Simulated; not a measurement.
Ni (fcc (Cu type)), relaxed and computed with several functionals (plane waves, PAW).

| functional | a (Å) | B₀ by P(V) fit (GPa) | spin order, net moment (μB/atom) |
|---|---|---|---|
| r²SCAN | 3.480 | 216 | ferromagnetic; net 0.75 |
| PBEsol | 3.464 | 231 | ferromagnetic; net 0.63 |
| PBE | ? | ? | ? |

Fill in the missing entries.


- PBE, a (Å): 3.519
- PBE, B₀ by P(V) fit (GPa): 199
- PBE, spin order, net moment (μB/atom): ferromagnetic; net 0.64

Spin orders computed, not proven ground states: Ni, fcc (Cu type) with r²SCAN ferromagnetic; Ni, fcc (Cu type) with PBEsol ferromagnetic; Ni, fcc (Cu type) with PBE ferromagnetic. All cells were relaxed under the symmetry of their starts (and spin orders); stability against distortions was not tested throughout.

Potentials: the earlier of the program's two PAW sets. The files were generated under PBE; for other functionals the program regenerates the frozen cores, and for LDA and PBEsol the local potential too.

The program is a plane-wave DFT code.
